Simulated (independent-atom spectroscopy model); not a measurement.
Neutron scattering length density of Mn₃O₄

Material: Mn₃O₄, density 4.843 g/cm³ (from a cell in the Crystallography Open Database). Calculated from tabulated bound coherent scattering lengths (real part) and cross sections, with absorption scaled as 1/v; nuclear scattering only.

Wavelength 6 Å.

- Scattering length density: 1.53 × 10⁻⁶ Å⁻²
- Critical q: 0.00876 Å⁻¹
- Absorption coefficient: 1.70 cm⁻¹
- Incoherent coefficient: 0.0153 cm⁻¹
- N × coherent cross section (no crystal structure): 0.283 cm⁻¹
- 1/e length, absorption and incoherent: 5.84 mm
- X-ray scattering length density at Cu Kα (rₑNΣf₁, Henke): 37.9 × 10⁻⁶ Å⁻²
